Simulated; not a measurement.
The slice is one period of a {110} plane through atoms; its size isn't given.

Computed with PBEsol (plane waves to 420 eV, PAW, scalar-relativistic). Near the nuclei the fields are pseudised (PAW); where an atom keeps semicore shells as valence, they peak there.

```
|%%#*=-::.....::-=*#%|
|##*+=-:... ...:-=+*#|
|**+=-::..   ..::-=+*|
|===--:..     ..:--==|
|---::..       ..::--|
|--:::..       ..:::-|
|-::::..       ..::::|
|---::..       ..::--|
|=---::..     ..::---|
|===--::.     .::--==|
|*++=--:..   ..:--=++|
|##*+=-::.. ..::-=+*#|
|@%#+=--:.....:--=+#%|
|@@#*=--:.....:--=*#@|
|@%#+=--:.....:--=+#%|
|##*+=-::.. ..::-=+*#|
|*++=--:..   ..:--=++|
|===--::.     .::--==|
|=---::..     ..::---|
|---::..       ..::--|
|-::::..       ..::::|
|--:::..       ..:::-|
|---::..       ..::--|
|===--:..     ..:--==|
|**+=-::..   ..::-=+*|
|##*+=-:... ...:-=+*#|
|%%#*=-::.....::-=*#%|
|%%#*=-::.....::-=*#%|
```
Scale: ten equal steps from -1.62 (start of ' ') to 1.66 (end of '@'), in the order ' .:-=+*#%@'. Values: log₁₀ of the valence density in e/Å³. The map has 20 points along u (one character each, u = 0 at the left) and 28 along v (v = 0 in the bottom row). The scale is logarithmic, as a density can span decades between atoms and voids.

```
|xxxxxx224444332211000000112233444422xxxx|
|xxxx1133443333221100000011223333443311xx|
|2222334444333311000000000011333344443322|
|4444444433332211000000000011223333444444|
|3333333333221100000000000000112233333333|
|3333333322110000000000000000001122333333|
|4444443322110000000000000000001122334444|
|7777665544221100000000000000112244556677|
|9999888877553311000000000011335577888899|
|9999999988774422000000000022447788999999|
|9999999999886633110000001133668899999999|
|xxxx8899998877441100000011447788999988xx|
|xxxxxx999999774422000000224477999999xxxx|
|xxxxxx999999885522000000225588999999xxxx|
|xxxxxx999999774422000000224477999999xxxx|
|xxxx8899998877441100000011447788999988xx|
|9999999999886633110000001133668899999999|
|9999999988774422000000000022447788999999|
|9999888877553311000000000011335577888899|
|7777665544221100000000000000112244556677|
|4444443322110000000000000000001122334444|
|3333333322110000000000000000001122333333|
|3333333333221100000000000000112233333333|
|4444444433332211000000000011223333444444|
|2222334444333311000000000011333344443322|
|xxxx1133443333221100000011223333443311xx|
|xxxxxx224444332211000000112233444422xxxx|
|xxxxxx224444332211000000112233444422xxxx|
```
Scale: ten equal steps from 0.02 (start of '0') to 0.80 (end of '9'), in the order '0123456789'. Values: electron localisation function (ELF). The map has 20 points along u (two characters each, u = 0 at the left) and 28 along v (v = 0 in the bottom row). Points within 0.5 Å of a nucleus are blanked (x), as the pseudised field means little there.

Task: Which relaxed crystal do these maps come from?
A. hypothetical BeTe (rock salt)
B. SnSe (rock salt)
C. ZrC (rock salt)

Result: B, SnSe (rock salt). Atoms on the slice: Sn at (0.00, 0.00); Se at (0.00, 0.50)

All were relaxed with their symmetry unable to fall. BeTe was placed on the rocksalt prototype; in this space group it isn't among the measured cells at hand, so it is a hypothetical phase, unless it forms under other conditions; the measured ambient cells at hand have space group No. 216. Spin-orbit coupling is left out. This is one of several known forms of SnSe; the measured ambient cells at hand have space group No. 62. ZrC is run without spin polarisation.
